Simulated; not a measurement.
Polymorphs of NiO, each relaxed with plane-wave PAW PBEsol:

A: CsCl type (Pm-3m)
a = b = c = 2.553 Å, α = β = γ = 90.00°

```tsv
atom	site	symmetry	x	y	z
Ni	1a	m-3m	0.0000	0.0000	0.0000
O	1b	m-3m	0.5000	0.5000	0.5000
```

B: nearly rock salt (R-3m)
a = 2.923 Å, b = 2.923 Å, c = 7.087 Å, α = 90.00°, β = 90.00°, γ = 120.00°

```csv
atom,site,symmetry,x,y,z
Ni,3a,-3m,0.0000,0.0000,0.0000
O,3b,-3m,0.0000,0.0000,0.5000
```

Q: Put the candidates in order of energy per atom at 0 K, lowest first, for PBEsol.

A: B (+0 meV/atom), A (+557 meV/atom)

Q: Give each one's gap.

A: A no gap; B 0.72 eV.

Spin orders computed, not proven ground states: A antiferromagnetic; B antiferromagnetic. Constructed cells (a structure type filled with these elements, in neither database checked): A. Not the usual ambient phase: A. All cells were relaxed under the symmetry of their starts (and spin orders); stability against distortions was not tested throughout. Cells of antiferromagnets are given as chemical subcells. No Hubbard U is applied.

Energies hold the estimated change up to a 700 eV cutoff; steps of a few meV lie near the error of the meshes.

Potentials: the later of the program's two PAW sets.
